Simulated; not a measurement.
Question: Each is relaxed and computed with PBE in a plane-wave PAW code. Which is the only one with a gap?
A) BeTe, zinc blende
B) GaSb, zinc blende
C) InSb, zinc blende
D) InAs, zinc blende

Answer: A, BeTe, zinc blende. BeTe: gap 2.03 eV (indirect); InAs: no gap; GaSb: no gap; InSb: no gap. In reality these three are narrow-gap semiconductors: PBE underestimates gaps and here closes theirs. All cells were relaxed under the symmetry of their starts (and spin orders); stability against distortions was not tested throughout. Scalar-relativistic: spin–orbit coupling is off unless named, which matters more the heavier the elements.

Potentials: the later of the program's two PAW sets.
